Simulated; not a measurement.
## Settings compared: LaTi

The command:

```bash
dft run input.yaml --threads 1 --pin off --max-ram 2560MiB --backend cpu --events-out ev --progress --plain --runs-dir out
```

input.yaml:

```yaml
crystal:
  lattice:
    - [3.92140083, 0.0, 0.0]
    - [0.0, 3.92140083, 0.0]
    - [0.0, 0.0, 3.92140083]
  atoms:
    - { symbol: Ti, position: [0.5, 0.5, 0.5] }
    - { symbol: La, position: [0.0, 0.0, 0.0] }
  symmetry: { tolerance: 0.0003 }
kpoints:
  mp_grid: { grid: [5, 5, 5], shift: [0, 0, 0] }
magnetization:
  spin_polarized: false
scf:
  occupations: { method: fermi_dirac }
hamiltonian:
  pseudopotentials: { kind: paw }
  xc: lda
basis:
  ecutwfc: 420
output:
  forces: true
  stress: true
  eigenvalues: true
relax:
  max_steps: 40
  cell: {}
```

Origin of the cell: a known structure type with other elements, at an estimated volume, so it need not be a known compound.

The smearing width isn't typed, so it takes its default of 0.1 eV.

Output of this run (shortened):

```
Pseudopotentials: kind: paw
Pseudopotential: Ti, paw, valence charge 12, recommended cutoff 420 eV (normal), Ti.paw
Pseudopotential: La, paw, valence charge 11, recommended cutoff 420 eV (normal), La.paw
Functional definition: SPW92
  exchange = slater_x
  correlation = pw_c
Crystal: 2 atoms, lattice volume = 60.301 Å³
Basis set: ecut = 420 eV, 1189 PW (Γ)
Bands: 16, of which v1, the nominal top of the filled ones, is band 12 counted from 1 (11 counted from 0)
Symmetry: 48 space group operations
Space group: Pm-3m (ITA 221), of the structure as read, at distance tolerance 1.2e-3 Å
k-points: 10 of 125
[… 4 lines left out …]
Initial density: superposition of atomic densities (neutral atoms: chi_scale 0, normalization atom), corrected by the library's trained network
Functional: x = slater, c = lda
SCF iter   1: F=—  HF=-8525.285860 eV  Δρ=5.32e-3  dr2=1.52e-2
SCF iter   2: F=—  HF=-8525.283377 eV  Δρ=2.82e-3  dr2=4.70e-3
SCF iter   3: F=—  HF=-8525.282714 eV  Δρ=5.45e-4  dr2=2.04e-4
SCF iter   4: F=—  HF=-8525.282722 eV  Δρ=1.04e-4  dr2=5.09e-6
SCF iter   5: F=—  HF=-8525.282721 eV  Δρ=1.74e-5  dr2=1.51e-7
SCF iter   6: F=-8525.282721 eV  HF=-8525.282721 eV  Δρ=4.95e-6  dr2=2.48e-8
relax step   1: F+E_penalty+E_count = -8525.282721 eV  Δ(F+E_penalty+E_count) = +0.000e0 eV  max|allowed force component| = 0.0 eV/Å  Δτ_max = 0.0000 Å  P = -9.566 GPa  Ω = 60.301 Å³  (6 SCF […]
relax step   2: F+E_penalty+E_count = -8525.684619 eV  Δ(F+E_penalty+E_count) = -4.019e-1 eV  max|allowed force component| = 0.0 eV/Å  Δτ_max = 0.0000 Å  P = -5.127 GPa  Ω = 51.905 Å³  energy […]
relax step   3: F+E_penalty+E_count = -8525.755976 eV  Δ(F+E_penalty+E_count) = -7.136e-2 eV  max|allowed force component| = 0.0 eV/Å  Δτ_max = 0.0000 Å  P = +2.801 GPa  Ω = 44.747 Å³  energy […]
relax step   4: F+E_penalty+E_count = -8525.773009 eV  Δ(F+E_penalty+E_count) = -1.703e-2 eV  max|allowed force component| = 0.0 eV/Å  Δτ_max = 0.0000 Å  P = -0.264 GPa  Ω = 47.008 Å³  energy […]
relax step   5: F+E_penalty+E_count = -8525.773202 eV  Δ(F+E_penalty+E_count) = -1.925e-4 eV  max|allowed force component| = 0.0 eV/Å  Δτ_max = 0.0000 Å  P = -0.011 GPa  Ω = 46.804 Å³  energy […]
relax step   6: F+E_penalty+E_count = -8525.772733 eV  Δ(F+E_penalty+E_count) = +4.687e-4 eV  max|allowed force component| = 0.0 eV/Å  Δτ_max = 0.0000 Å  P = -0.019 GPa  Ω = 46.804 Å³  stress off target by 1.87e-2 GPa […]
SCF 6 converged in 6 iterations: F = -8525.772733 eV  dr2 = 1.29e-12
basis re-selected at this cell: Δ(F+E_penalty+E_count) = +4.687e-4 eV, ΔP = -0.008 GPa vs the last step (what re-selecting the basis moved, of the pressure what is left beyond the Pulay corre […]
SCF converged after 6 iterations
Free energy (F): -8525.772733 eV
Harris-Foulkes:  -8525.772733 eV  (|F-HF|=1.82e-12)
Internal energy: -8525.664528 eV  (E = F + TS)
E sigma→0 (E₀):  -8525.718631 eV
Entropy (-TS):   -0.108205 eV (-54.102 meV/atom)
Fermi energy:    13.546833 eV
--- Per-component energies (eV) ---
  E_band       = -164.781816
  E_kinetic    = 469.957947
  E_local      = -1170.776733  (includes V_loc(G=0)·N_el)
  E_nonlocal   = 112.719818
  E_hartree    = 466.669315
  E_xc         = -236.495805
  E_vxc        = -271.009283  (∫ρ·V_xc dr)
  E_paw        = -6243.285155  (= ΣΔE_a)
  E_vpaw       = -239.012331  (= ΣTr[D̂ρ^β])
  E_aug_tail   = 0.000117  (compensation charges beyond the density's cutoff)
  E_ewald      = -1925.102700
  E_core_change = 0.648667  (= ΣΔE_core)
  E_smearing   = -0.108205  (= −TS)
  Σ components = -8525.772733   (vs F -8525.772733, Δ=0.00e0)
--- Forces (eV/Å), atoms counted from 1 ---
  atom   1  Ti    -0.000000     0.000000     0.000000
  atom   2  La    -0.000000    -0.000000    -0.000000
  max |Σ_I F_I| component: 0.0 eV/Å
--- Stress (GPa, compression-positive) ---
       -0.018705       0.000000       0.000000
        0.000000      -0.018705      -0.000000
        0.000000      -0.000000      -0.018705
  P = ⅓ Tr σ = -0.0187 GPa (-0.187 kbar)
--- Relaxed structure (5 steps of the walk, 5 accepted, 1 SCFs on fresh bases) ---
  F+E_penalty+E_count = -8525.772733 eV   max|allowed force component| = 0.0 eV/Å   (the final SCF, on the basis selected at the relaxed cell)
  cell:  # Å, volume = 46.8045 Å³
    - [3.603814, 0.0, 0.0]
    - [0.0, 3.603814, 0.0]
    - [0.0, 0.0, 3.603814]
  atoms:
    - { symbol: Ti, position: [0.5, 0.5, 0.5] }
    - { symbol: La, position: [0.0, 0.0, 0.0] }
```

The same input was run again with these changes:

1. `basis.ecutwfc` 420 → "500 eV"; `hamiltonian.hubbard` default → { sites: [{ species: La, l: f, u_eff: 6.0 }], double_counting: fll }; `scf.convergence.dr2_threshold` default → 1.0e-06
2. `scf.eigensolver.kind` default → davidson; `basis.precision` default → f64; `scf.mixing.preconditioner` default → local_kerker
3. `magnetization` { spin_polarized: false } → { spin_polarized: true } (starts: flip); typed moments: none
4. `total_charge` default → 0.5; `scf.max_iter` default → 75

| run | end | SCF iterations | volume (Å³/atom) | max force component (eV/Å) | moment (μB) | ΔE(σ→0) (meV/atom) |
| --- | --- | --- | --- | --- | --- | --- |
| base | converged | 36 | 23.40 | 0.000 | – | 0 |
| 1 | converged | 35 | 24.20 | 0.000 | – | – |
| 2 | converged | 45 | 23.40 | 0.000 | – | 0.00 |
| 3 | converged | 63 | 23.40 | 0.000 | 0.00 | 0.00 |
| 4 | converged | 35 | 28.73 | 0.000 | – | – |

Energies are compared only where functional, datasets, charge and starting cell are the same.

Not properties of the system: run 4 (a charge that the system can't hold).

Caveats of the base run: no moments, though an odd count or open d shells may carry them; no spin-orbit coupling, though heavy elements are present; the k mesh is coarse if the cell is a metal; the relaxation held the start's symmetry, so the end may be a saddle point.

Run 1: the SCF threshold is loose for forces.
Run 3: spin is on but no moment was typed.
Run 4: charged cell with a uniform background, whose pressure depends on convention.

The base run took 4.8 s on 1 thread of AMD EPYC 7R43 64-Core Processor (Zen 3), on a shared host, peak memory 0.38 GiB, from the program's own first density.
